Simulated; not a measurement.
A: GaAs (space group Pa-3), a = b = c = 6.927 Å, α = β = γ = 90.00°
B: TiN (rock salt), a = 4.204 Å, b = 4.204 Å, c = 4.204 Å, α = 90.00°, β = 90.00°, γ = 90.00°
C: V₄GaS₈ (space group F-43m), a = b = c = 9.5086 Å, α = β = γ = 90.00°

Scan: energy against volume (even scaling of the relaxed cell, symmetry kept). One method and one kind of scan serve all of them; meshes and ranges differ. All were relaxed with their symmetry unable to fall. At this level the bands of GaAs touch or barely overlap. The relaxation of TiN began in Pnma and ended in this group. The relaxation of V4GaS8 began in R3m and ended in this group. This structure of GaAs comes from the Materials Project and wasn't matched to a measured cell, so whether it has been observed is unchecked; the measured ambient cells at hand have space group No. 216. TiN is run without spin polarisation. V4GaS8 is run without spin polarisation.

**Question.** Rank these by bulk modulus (fitted) (highest first), as PBEsol (plane waves to 420 eV, PAW, scalar-relativistic) gives it.

**Answer.** B (300 GPa), C (89.5 GPa), A (67.0 GPa)

(Under strain, the slope of the energy per volume gives the stress and its curvature an elastic modulus.)
